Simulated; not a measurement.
The relaxed structure here is a generated cell of Sb: the first start was made by placing the elements on the sites of a structure type, and the end was not matched to a known phase here, so it may be hypothetical. Known forms of Sb include space group No. 166.

A relaxed structure of Sb. Space group I4₁/amd (No. 141), AFLOW prototype A_tI4_141_a (A5, as in Sn). Level of theory: PBEsol (plane waves to 420 eV, PAW, scalar-relativistic).

```cif
data_Sb4
_chemical_formula_sum 'Sb4'
_space_group_name_H-M_alt 'I41/amd :1'
_space_group_IT_number 141
_space_group_name_Hall 'I 4bw 2bw -1bw'
_cell_length_a 5.97416
_cell_length_b 5.97416
_cell_length_c 3.15690
_cell_angle_alpha 90.000
_cell_angle_beta 90.000
_cell_angle_gamma 90.000
loop_
_atom_site_label
_atom_site_type_symbol
_atom_site_symmetry_multiplicity
_atom_site_Wyckoff_symbol
_atom_site_fract_x
_atom_site_fract_y
_atom_site_fract_z
_atom_site_occupancy
Sb1 Sb 4 a 0.00000 0.00000 0.00000 1
```
(The calculation used a cell of 2 atoms; values per cell refer to that cell.)

```json
{
 "volume_per_atom": "28.17 Å³",
 "density": "7.18 g/cm³",
 "band_gap": "no gap (metallic)",
 "Density of states at the Fermi level": "about 0.61 states/eV/atom (0.05 eV Fermi–Dirac broadening, 17×17×17 k-mesh)",
 "shortest_distances": "Sb–Sb 3.09 Å",
 "k-mesh": "17×17×17"
}
```

Band energies at high-symmetry points (eV from the Fermi level; labels of this space group; no spin-orbit coupling), from −5 eV up to 1.2 eV:

```
point                     energies
-----  ---------------------------
Γ                      -3.57 -3.57
X          -1.30 -1.30 -0.70 -0.70
M                                –
Z           -4.37 -4.05 -4.05 0.15
Z0          -4.37 -4.05 -4.05 0.15
P                      -4.78 -4.78
N      -4.45 -3.35 -2.61 0.71 1.06
```

No spin polarisation in the result.

The run could not lose the symmetry of its start: the end is stationary, and may be a saddle point rather than a minimum.

All atoms sit on sites fixed by symmetry, so only the cell could relax.
